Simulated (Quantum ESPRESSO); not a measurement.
```cif
data_Ge4Si4
_chemical_formula_sum 'Si4 Ge4'
_space_group_name_H-M_alt 'F-43m'
_space_group_IT_number 216
_space_group_name_Hall 'F -4 2 3'
_cell_length_a 5.49292
_cell_length_b 5.49292
_cell_length_c 5.49292
_cell_angle_alpha 90.000
_cell_angle_beta 90.000
_cell_angle_gamma 90.000
loop_
_atom_site_label
_atom_site_type_symbol
_atom_site_symmetry_multiplicity
_atom_site_Wyckoff_symbol
_atom_site_fract_x
_atom_site_fract_y
_atom_site_fract_z
_atom_site_occupancy
Si1 Si 4 a 0.00000 0.00000 0.00000 1
Ge1 Ge 4 d 0.75000 0.75000 0.75000 1
```
(The calculation used a cell of 2 atoms; values per cell refer to that cell.)

Cell and atoms were relaxed with LDA from Materials Project entry mp-1219182, within its symmetry.

**Question.** What does LDA (pw.x of Quantum ESPRESSO, ONCV potentials, without SOC) give for the electronic structure near the Fermi level?

**Answer.** The LDA gap is indirect, 0.45 eV, from Γ to 80 % of the way from Γ to X; the smallest direct gap is 1.74 eV. Spin-orbit splittings are left out.

The structure is a Materials Project entry; no match was found in the copy of COD used, and its stability was not checked.
